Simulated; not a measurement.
## AcC in the antiNiAs structure

Method: PBE, scalar-relativistic; no spin polarisation; PAW, 600 eV, Γ-centred 7×7×4 mesh, 0.05 eV Gaussian smearing; PAW files: the program's generated set soft_2.

```
CELL_PARAMETERS angstrom
7.93807 0.00000 0.00000
-1.98452 3.43729 0.00000
0.00000 0.00000 6.46388
ATOMIC_POSITIONS crystal
Ac 0.16667 0.66667 0.25000
Ac 0.33333 0.33333 0.75000
C 0.00000 0.00000 0.00000
C 0.00000 0.00000 0.50000
Ac 0.66667 0.66667 0.25000
Ac 0.83333 0.33333 0.75000
C 0.50000 0.00000 0.00000
C 0.50000 0.00000 0.50000
```

This is a trial structure made by placing the elements on a prototype's sites, so it needn't be the stable form.

The cell above (space group P6_3/mmc at a tolerance of 0.05 Å) comes from a relaxation within its symmetry on a finer mesh. All atoms were then moved at random (spread 0.05 Å) and the cell was relaxed without symmetry at fixed volume.

A non-hydrostatic stress of up to 0.7 GPa remains in this cell.

Task: Is the structure a local minimum under this test?

Result: It returns: the energy ends 0.8 meV/atom under the undisturbed cell and space group P6_3/mmc is found again (tolerance 0.05 Å). The test covers only distortions that fit this cell.

(step (a selection, trial steps included), E − E(end) (meV/atom)): (1, 17.5), (2, 21.3), (3, 0.4), (4, 0.0), (5, 0.0)

For elements this heavy, spin–orbit coupling would shift levels and gaps; it isn't included here. The k-mesh is coarse, so small energy differences aren't converged.

Wall times with 8 atoms in the input, where recorded: PBE single point, 44 s; PBE fixed-volume relaxation, 11 min. They ran on 2 threads (processor not recorded). Each time covers all that its run computed. The program was a development build.
